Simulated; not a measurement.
BaTiO₃:
```
BaTiO3
1.0
    3.95040     0.00000     0.00000
    0.00000     3.95040     0.00000
    0.00000     0.00000     4.13586
Ti Ba O
1 1 3
Direct
  0.50000   0.50000   0.45611
  0.00000   0.00000   0.93783
  0.50000   0.50000   0.89020
  0.50000   0.00000   0.41093
  0.00000   0.50000   0.41093
```

Relaxed with HSE06. Special points in fractions of this cell's reciprocal vectors: Γ (0.000, 0.000, 0.000); X (0.000, 0.500, 0.000); M (0.500, 0.500, 0.000); Z (0.000, 0.000, 0.500); R (0.000, 0.500, 0.500); A (0.500, 0.500, 0.500).

Q: List the band energies nearest the valence-band maximum at these points for HSE06 (plane waves, PAW).

A: In eV from the valence-band maximum; about four levels below and three above (degenerate sets whole), none deeper than 8.9 eV; points with the same levels are listed once.

| k | below | above |
|---|---|---|
| Γ | -1.46 -0.86 -0.52 -0.52 | 3.37 3.98 3.98 |
| X | -2.10 -1.79 -1.60 -1.38 | 4.08 5.26 5.35 |
| M | -2.21 -1.17 -1.17 -0.04 | 5.41 5.41 5.84 |
| Z | -2.21 -2.12 -0.75 -0.75 | 3.50 5.26 5.26 |
| R | -2.02 -1.18 -1.11 -0.49 | 5.29 5.32 5.64 |
| A | -2.70 -2.70 -0.45 -0.45 0.00 | 5.92 5.92 6.07 |

Space group P4mm. The HSE06 relaxation kept the symmetry of its start. No spin polarisation was allowed. The hybrid was solved on a coarse mesh, the path and, where they were found, the r²SCAN edge points; its band edges are the extreme levels among these. Scalar-relativistic: spin–orbit coupling is off unless named, which matters more the heavier the elements.

Potentials: the later of the program's two PAW sets.
